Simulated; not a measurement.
Starting cell, TiPbO3 (tetragonal-perovskite type, space group P4mm):

```xyz
5
Lattice="3.8391 0.0000 0.0000 0.0000 3.8391 0.0000 0.0000 0.0000 4.7815" Properties=species:S:1:pos:R:3 pbc="T T T"
Ti     1.9195     1.9195     2.3002
Pb     0.0000     0.0000     0.1916
O      1.9195     1.9195     4.0402
O      1.9195     0.0000     1.7689
O      0.0000     1.9195     1.7689
```

In this cell atom 5 (O, nearest neighbour Ti at 1.992 Å; its periodic images, 3.8 Å or more away, move with it) is moved by s along Cartesian z, unit vector (0.000, 0.000, 1.000); all other atoms and the cell stay fixed.

Method: PBE (plane waves to 420 eV, PAW, scalar-relativistic). k mesh 7×7×6 (Γ-centred), Fermi-Dirac smearing 0.05 eV. Energies are smeared free energies. F∥ is the force on the atom along that direction. Spin-orbit coupling is left out, though Pb is heavy. TiPbO3 is run without spin polarisation. TiPbO3 was relaxed with its symmetry unable to fall. ΔE is measured from the undisplaced structure.

```csv
s (Å),ΔE (meV/cell),F∥ (eV/Å)
-0.200,125.3,1.322
-0.160,78.4,1.025
-0.120,43.1,0.744
-0.080,18.7,0.479
-0.040,?,0.231
0.000,0.0,-0.001
0.040,?,-0.218
0.080,17.2,-0.420
0.120,37.8,-0.608
0.160,65.7,-0.783
0.200,?,-0.947
```

**Question.** Fill in the missing entries.

**Answer.** 
- -0.040, ΔE (meV/cell): 4.5
- 0.040, ΔE (meV/cell): 4.4
- 0.200, ΔE (meV/cell): 100.3

(For displaced atoms, the force is minus the slope of the energy, and its curvature is a force constant, which sets phonon frequencies.)
